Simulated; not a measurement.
ScTi3N (anti-perovskite, Pm-3m), PBEsol in a plane-wave PAW code, all energies at zero smearing, with the estimated change up to a 700 eV cutoff added, with one set of potentials and settings (totals compare only within such a set). Cell of 5 atoms (1 Sc, 3 Ti, 1 N): -9915.286 eV.

```
element                reference phase  E (eV/atom)
-------  -----------------------------  -----------
Sc       P6_3/mmc, 2 atoms in the cell   -2111.3717
Ti         P6/mmm, 3 atoms in the cell   -2473.9163
N            Pa-3, 8 atoms in the cell    -378.4910
```

Formation energy per atom, worked out: (-9915.286 − 1×(-2111.3717) − 3×(-2473.9163) − 1×(-378.4910))/5 = -0.735 eV/atom (-71 kJ per mol of atoms), at 0 K, without zero-point energy or fitted corrections.

The start of the workflow was typed in or built on a structure type; neither database checked (COD, Materials Project) lists it. Its standing as an ambient phase is unchecked. Symmetry was held in the PBEsol relaxation; its stability against distortions is not shown here. The workflow began spin-polarised and lost its moments. The references are the lowest solids computed at this level, not always the standard phases (solids in place of the gases).

Potentials: the earlier of the program's two PAW sets. The files were generated under PBE; for other functionals the program regenerates the frozen cores, and for LDA and PBEsol the local potential too.
